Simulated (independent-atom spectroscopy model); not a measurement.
**X-ray reflectivity of ZnO / Al₂O₃**

Simulated: specular X-ray reflectivity by Parratt recursion with Névot-Croce roughness and Henke factors; no beam divergence or background; θ is the grazing angle of incidence, not 2θ. Photon energy 17479.3 eV; layers from the top.

```csv
layer,density (g/cm³),thickness (nm),roughness of its top (nm)
ZnO,5.07,2.74,0.77
Al₂O₃,3.95,substrate,0.6
```

```csv
θ (°),log₁₀ R
0.1,-0.02
0.15,-0.89
0.2,-1.62
0.25,-2.07
0.3,-2.43
0.35,-2.76
0.4,-3.08
0.45,-3.40
0.5,-3.73
0.55,-4.09
0.6,-4.47
0.65,-4.89
0.7,-5.33
0.75,-5.76
0.8,-6.10
0.85,-6.30
0.9,-6.43
0.95,-6.56
1,-6.73
1.05,-6.94
1.1,-7.19
1.15,-7.49
1.2,-7.83
1.25,-8.21
1.3,-8.64
```

The reflectivity stays below one half from 0.15° on. Away from its ends the grid shows no minima deeper than 0.02 in log₁₀ R, and log₁₀ R is -8.6 at 1.3°.
